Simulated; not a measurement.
MgGa2O4:
```cif
data_Ga4Mg2O8
_chemical_formula_sum 'Ga4 Mg2 O8'
_space_group_name_H-M_alt 'P 1'
_space_group_IT_number 1
_cell_length_a 5.97468
_cell_length_b 5.97468
_cell_length_c 5.97468
_cell_angle_alpha 60.000
_cell_angle_beta 60.000
_cell_angle_gamma 60.000
loop_
_space_group_symop_operation_xyz
  'x, y, z'
loop_
_atom_site_label
_atom_site_type_symbol
_atom_site_fract_x
_atom_site_fract_y
_atom_site_fract_z
_atom_site_occupancy
Ga1 Ga 0.62500 0.62500 0.62500 1
Ga2 Ga 0.12500 0.62500 0.62500 1
Ga3 Ga 0.62500 0.12500 0.62500 1
Ga4 Ga 0.62500 0.62500 0.12500 1
Mg1 Mg 0.25000 0.25000 0.25000 1
Mg2 Mg 0.00000 0.00000 0.00000 1
O1 O 0.86393 0.86393 0.86393 1
O2 O 0.40820 0.86393 0.86393 1
O3 O 0.86393 0.40820 0.86393 1
O4 O 0.86393 0.86393 0.40820 1
O5 O 0.38607 0.38607 0.38607 1
O6 O 0.84180 0.38607 0.38607 1
O7 O 0.38607 0.84180 0.38607 1
O8 O 0.38607 0.38607 0.84180 1
```

Relaxed with PBE (plane waves, PAW). Indices refer to the conventional cell of Fd-3m, a = b = c = 8.449 Å, α = β = γ = 90.00°.

Problem. Simulate the powder diffraction pattern (Cu Kα, λ = 1.54184 Å; lines above 1 %) up to 2θ = 90°.

Solution. Simulated powder pattern, Cu Kα, λ = 1.54184 Å (kinematic, ideal powder, no thermal factors, no anomalous dispersion; the 30 strongest lines at most, above 1 %, up to 2θ = 90°):

| 2θ (°) | d (Å) | I/Imax (%) | hkl |
|---|---|---|---|
| 18.19 | 4.878 | 85 | (111) |
| 29.91 | 2.987 | 7.2 | (220) |
| 35.23 | 2.548 | 100 | (311) |
| 36.85 | 2.439 | 25 | (222) |
| 42.81 | 2.112 | 60 | (400) |
| 46.87 | 1.938 | 11 | (331) |
| 53.10 | 1.725 | 2.3 | (422) |
| 56.60 | 1.626 | 40 | (511)+(333) |
| 62.15 | 1.494 | 57 | (440) |
| 65.34 | 1.428 | 15 | (531) |
| 73.50 | 1.289 | 11 | (533) |
| 74.49 | 1.274 | 14 | (622) |
| 78.41 | 1.220 | 10 | (444) |
| 81.32 | 1.183 | 7.8 | (551)+(711) |
| 86.12 | 1.129 | 1.3 | (642) |
| 88.99 | 1.100 | 18 | (731)+(553) |

Symmetry was held in the PBE relaxation.

Potentials: the later of the program's two PAW sets.
